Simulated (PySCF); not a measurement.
**Data sheet of C4H9N (SMILES CN=C(C)C)**

```json
[
 {"quantity": "dipole moment", "value": "2.04 D", "level": "B3LYP/def2-TZVP, PySCF", "conditions": "[1]"},
 {"quantity": "dipole moment", "value": "1.96 D", "level": "PBE/def2-TZVP, PySCF", "conditions": "[1]"},
 {"quantity": "highest occupied level", "value": "-6.66 eV", "level": "B3LYP/def2-TZVP, PySCF", "conditions": "[1]"},
 {"quantity": "highest occupied level", "value": "-5.42 eV", "level": "PBE/def2-TZVP, PySCF", "conditions": "[1]"},
 {"quantity": "mean static polarisability", "value": "59.4 bohr³", "level": "B3LYP/def2-TZVP, PySCF", "conditions": "[1]"},
 {"quantity": "mean static polarisability", "value": "61.0 bohr³", "level": "PBE/def2-TZVP, PySCF", "conditions": "[1]"},
 {"quantity": "orbital gap", "value": "6.50 eV", "level": "B3LYP/def2-TZVP, PySCF", "conditions": "[1]"},
 {"quantity": "orbital gap", "value": "4.43 eV", "level": "PBE/def2-TZVP, PySCF", "conditions": "[1]"}
]
```

[1] gas phase, geometry PBE-D3(BJ)/def2-SVP.

Read each number with its level of theory.
